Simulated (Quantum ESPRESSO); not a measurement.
Field gradients of YF3 from PBE PAW (JTH datasets; density from pw.x of a modified build of Quantum ESPRESSO, gradients reconstructed from it by a script). The input of pw.x:

```
&CONTROL
  calculation = 'scf'
  prefix = 'x'
  pseudo_dir = './pseudo'
  outdir = './out'
  tprnfor = .true.
/
&SYSTEM
  ibrav = 0
  nat = 24
  ntyp = 2
  ecutwfc = 45
  ecutrho = 180
  occupations = 'fixed'
  nbnd = 100
/
&ELECTRONS
  conv_thr = 1e-11
/
ATOMIC_SPECIES
Y 88.906 Y.GGA_PBE-JTH.UPF
F 18.998 F.GGA_PBE-JTH.UPF
CELL_PARAMETERS angstrom
    6.759339933829     0.000000000000     0.000000000000
   -3.379669966914     5.853760095510     0.000000000000
    0.000000000000     0.000000000000     6.944320000000
ATOMIC_POSITIONS crystal
Y      0.654510000000     0.000000000000     0.750000000000
Y      0.345490000000     0.000000000000     0.250000000000
Y     -0.000000000000     0.654510000000     0.750000000000
Y      0.000000000000     0.345490000000     0.250000000000
Y      0.345490000000     0.345490000000     0.750000000000
Y      0.654510000000     0.654510000000     0.250000000000
F      0.306880000000     0.933160000000     0.921120000000
F      0.693120000000     0.066840000000     0.078880000000
F      0.066840000000     0.373720000000     0.921120000000
F      0.933160000000     0.626280000000     0.078880000000
F      0.626280000000     0.693120000000     0.921120000000
F      0.373720000000     0.306880000000     0.078880000000
F      0.933160000000     0.306880000000     0.578880000000
F      0.066840000000     0.693120000000     0.421120000000
F      0.373720000000     0.066840000000     0.578880000000
F      0.626280000000     0.933160000000     0.421120000000
F      0.693120000000     0.626280000000     0.578880000000
F      0.306880000000     0.373720000000     0.421120000000
F      0.666666666667     0.333333333333     0.817990000000
F      0.333333333333     0.666666666667     0.182010000000
F      0.333333333333     0.666666666667     0.682010000000
F      0.666666666667     0.333333333333     0.317990000000
F      0.000000000000     0.000000000000     0.750000000000
F      0.000000000000     0.000000000000     0.250000000000
K_POINTS automatic
4 4 4 0 0 0
```
Geometry: a computed entry of the Materials Project; it was not checked against measured cells. It is YF3 in P-3c1; whether this form has been observed was not checked. Stability against distortions was not tested. The run has no spin polarisation.

Vzz is the sum of three terms, each taken along its main axis: the smooth valence density, the ions (nucleus and frozen core) with the augmentation charges of all other spheres, and the all-electron minus smooth density in the atom's own sphere. The split hangs on the datasets.  Cores are frozen. Against all-electron runs on small test molecules, this scheme's |Vzz| missed by −6 to +4 % (−29 % in KF) on F. Y had no test against all-electron runs. Where η passes 0.9 the sign of Vzz means little.

| site | smooth valence density | ions and other spheres | own sphere | Vzz (a.u.) |
|---|---|---|---|---|
| F1 (atoms 7, 8, 9, 10, 11, 12, …) | 0.102 | -0.169 | ___ | ___ |
| F2 (atoms 19, 20, 21, 22) | 0.158 | -0.258 | ___ | ___ |
| F3 (atoms 23, 24) | 0.297 | -0.374 | ___ | ___ |

Problem. Complete the blanks.

Solution. 
- F1 (atoms 7, 8, 9, 10, 11, 12, …), own sphere: -0.313
- F1 (atoms 7, 8, 9, 10, 11, 12, …), Vzz (a.u.): -0.380
- F2 (atoms 19, 20, 21, 22), own sphere: -0.468
- F2 (atoms 19, 20, 21, 22), Vzz (a.u.): -0.568
- F3 (atoms 23, 24), own sphere: -0.350
- F3 (atoms 23, 24), Vzz (a.u.): -0.428
